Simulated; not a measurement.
AlNi$_{3}$:
```xyz
4
Lattice="3.5263 0.0000 0.0000 0.0000 3.5263 0.0000 0.0000 0.0000 3.5263" Properties=species:S:1:pos:R:3 pbc="T T T"
Al     0.0000     0.0000     0.0000
Ni     0.0000     1.7632     1.7632
Ni     1.7632     0.0000     1.7632
Ni     1.7632     1.7632     0.0000
```
The run started spin-polarised and ended ferromagnetic.

Relaxed with r²SCAN.

### Question
Map the spin density (μB/Å³) on the plane through (0.000, 0.000, 0.000) spanned by u = [1, 1, 0] and v = [1, 0, 1] in lattice vectors, from plane-wave PAW r²SCAN.

### Answer
x is the fraction of u, y of v (the angle between them is 60°; rows are the nearest grid lines); atoms in the plane: Al at (0.00, 0.00), Ni at (0.50, 0.50), Ni at (0.00, 0.50), Ni at (0.50, 0.00).
```
|00000000000399300000000000|
|00000000000168610000000000|
|00000000000024420000000000|
|00000000000001110000000000|
|00000000000000000000000000|
|00000000000000000000000000|
|00000000000000000000000000|
|00000000000000000000000000|
|00000000000000000000000000|
|00000000000121000000001210|
|31000000001364100000001463|
|96200000002698410000001489|
|98410000001489620000000269|
|36410000000146310000000013|
|01210000000012100000000000|
|00000000000000000000000000|
|00000000000000000000000000|
|00000000000000000000000000|
|00000000000000000000000000|
|00000000000000000000000000|
|00000000001110000000000000|
|00000000002442000000000000|
|00000000001686100000000000|
|00000000000399300000000000|
```
Scale: ten equal steps from -0.012 (start of '0') to 1.45 (end of '9'), in the order '0123456789'; x runs from 0.000 to 1.00, y from 0.000 (bottom) to 1.00 (top).

The density is the valence pseudo-density with augmentation charge, so density and ELF within about 1 Å of a nucleus are not all-electron values.

Space group Pm-3m (Cu3Au type). Symmetry was held in the r²SCAN relaxation. Magnetic state: ferromagnetic, the only order run, not a proven ground state. Other orbital occupations within this spin state were not tried. For itinerant 3d metals, meta-GGAs of the SCAN family and hybrids are commonly reported to give too large moments.

Potentials: the later of the program's two PAW sets.
